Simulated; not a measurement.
A starting guess for Hf2O:

```
CELL_PARAMETERS angstrom
      3.27799     0.00000     0.00000
     -1.63899     2.83882     0.00000
      0.00000     0.00000    11.38300
ATOMIC_POSITIONS crystal
  Hf 0.66667 0.33333 0.89981
  Hf 0.33333 0.66667 0.10019
  Hf 0.33333 0.66667 0.39981
  Hf 0.66667 0.33333 0.60019
  O  0.00000 0.00000 0.75000
  O  0.00000 0.00000 0.25000
```

### Question
What pressure and largest force component does PBEsol in a plane-wave PAW code find here?

### Answer
-16.8 GPa and 1.92 eV/Å.

### Question
Cell and atoms are relaxed under the start's symmetry. What changes?

### Answer
The volume shrinks by 13.8 % and the energy changes by -249 meV/atom; space group P6_3/mmc. Structure at the end of this first relaxation, on a coarse k-mesh:
```
CELL_PARAMETERS angstrom
      3.12933     0.00000     0.00000
     -1.56466     2.71008     0.00000
      0.00000     0.00000    10.76791
ATOMIC_POSITIONS crystal
  Hf 0.66667 0.33333 0.88905
  Hf 0.33333 0.66667 0.11095
  Hf 0.33333 0.66667 0.38905
  Hf 0.66667 0.33333 0.61095
  O  0.00000 0.00000 0.75000
  O  0.00000 0.00000 0.25000
```

The start of the workflow was typed in or built on a structure type; neither database checked (COD, Materials Project) lists it. Whether it is the stable phase at ambient conditions was not checked. The PBEsol relaxation kept the symmetry of its start; whether a distortion lowers the energy is not shown. No spin polarisation was allowed. Spin–orbit coupling is left out wherever it is not named.

Potentials: the earlier of the program's two PAW sets. The files were generated under PBE; for other functionals the program regenerates the frozen cores, and for LDA and PBEsol the local potential too.
